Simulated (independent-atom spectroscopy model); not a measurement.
**YMn₄Al₈: microprobe k-ratios**

Material: YMn₄Al₈, density 4.298 g/cm³ (from a DFT-relaxed cell). k-ratios are calculated against notional pure-element standards by Monte Carlo with 8000 tracks; absorption is included, secondary fluorescence is not, and H to Be give no line.

Beam 20 keV at normal incidence, take-off angle 40°.

```
 line  mass share (%)  k-ratio  k / mass fraction  escaping fraction  mean depth (nm)
 Y Lα            17.0    0.106               0.63               0.49              690
Mn Kα            41.9    0.396               0.94               0.95              580
Al Kα            41.1    0.268               0.65               0.50              710
```

Run: 1.0 s of CPU time on 1 thread of Intel(R) Xeon(R) Processor @ 2.60GHz (shared host), peak memory 0.87 GiB. The time includes the standards where they had not yet been cached.
